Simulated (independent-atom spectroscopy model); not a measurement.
Calculated for a thin film: kinematic factor at the mean atomic weight, Rutherford cross section in the laboratory frame with L'Ecuyer screening, area = atoms × cross section. Energy loss, isotope splitting and nuclear resonances are left out, resolution is ideal, and atoms about as light as the ion give no peak. Conditions: 0.3 MeV ¹H ions, scattering angle 150°.

Question: Which composition gives this spectrum?

| energy (keV) | relative intensity |
| --- | --- |
| 237.1 | 100.0 |
| 261.0 | 75.6 |
| 262.4 | 87.7 |

In this model the signal per atom, relative to the largest, is 0.326 for the peak at 237.1, 0.863 for the peak at 261.0, 1.00 for the peak at 262.4.

A. Al₂Si₂O₇
B. Al₂Si₄O₁₁
C. Al₂Si₂O₃
D. Al₂Si₃O₅

Answer: A. Assignments: 237.1 O, 261.0 Al, 262.4 Si. Intensity over signal per atom gives O 100.0/0.326 ≈ 310, Al 75.6/0.863 ≈ 88, Si 87.7/1.00 ≈ 88, in the ratio 7 : 2 : 2.
